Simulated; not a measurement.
Total density of states per atom from the unnamed program at the r²SCAN level (PAW), in 0.25 eV bins, energy from the Fermi level:

(E (eV), states/eV/atom): (-7.85, 0.00); (-7.60, 0.00); (-7.35, 0.00); (-7.10, 0.00); (-6.85, 0.00); (-6.60, 0.00); (-6.35, 0.00); (-6.10, 0.00); (-5.85, 0.00); (-5.60, 0.00); (-5.35, 0.00); (-5.10, 0.00); (-4.85, 14.0); (-4.60, 0.00); (-4.35, 0.02); (-4.10, 0.11); (-3.85, 0.24); (-3.60, 0.45); (-3.35, 0.69); (-3.10, 0.78); (-2.85, 0.66); (-2.60, 0.50); (-2.35, 0.79); (-2.10, 1.89); (-1.85, 2.09); (-1.60, 1.26); (-1.35, 0.94); (-1.10, 0.72); (-0.85, 0.50); (-0.60, 0.23); (-0.35, 0.09); (-0.10, 0.05); (0.15, 0.07); (0.40, 0.10); (0.65, 0.15); (0.90, 0.21); (1.15, 0.28); (1.40, 0.40); (1.65, 0.63); (1.90, 1.17); (2.15, 4.91); (2.40, 7.50); (2.65, 0.87); (2.90, 0.79); (3.15, 0.74); (3.40, 0.82); (3.65, 0.93); (3.90, 0.99); (4.15, 1.09); (4.40, 1.32); (4.65, 1.21)

Problem. Pick the material that matches.
A. GdP, rock salt
B. LiFeP, P4/nmm (Li on 2c, Fe on 2a, P on 2c)
C. NdN, rock salt
D. GdPPd, P6_3/mmc (Gd on 2a, P on 2d, Pd on 2c)

Solution. A, GdP, rock salt. Within 0.5 eV of the Fermi level: Gd 5d 48 %, P 3p 46 %. Projections are on Löwdin-orthogonalised atomic valence shells; empty p or d shells of many metals are not among them.

Space group Fm-3m (rock salt). The workflow started from a Materials Project entry (that database holds measured and hypothetical structures alike); the Crystallography Open Database copy checked does not list it. Whether it is the stable phase at ambient conditions was not checked. The cell was relaxed with r²SCAN under the symmetry of its start; its stability against distortions is not shown here. The final state is ferromagnetic, chosen from 3 collinear starts compared on coarse meshes (ties went to the first). It is not the ground state shown by these runs: an antiferromagnetic order in a doubled cell came out very slightly lower, too close to call on such meshes. Caveat: open 4f shells can settle in a state that is not the lowest. Other orbital occupations within this spin state were not tried. No Hubbard U is applied. Scalar-relativistic: spin–orbit coupling is off unless named, which matters more the heavier the elements.

Potentials: the later of the program's two PAW sets.
